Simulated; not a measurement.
### Question
In2Au (fluorite or antifluorite type, Fm-3m) is relaxed with PBE in a plane-wave PAW code. What lattice parameters of the conventional cell result?

### Answer
a = 6.691 Å.

The workflow started from an entry of the Crystallography Open Database (COD). Whether it is the stable phase at ambient conditions was not checked. The cell was relaxed with PBE under the symmetry of its start; its stability against distortions is not shown here. Spin–orbit coupling is left out wherever it is not named.

Potentials: the later of the program's two PAW sets.
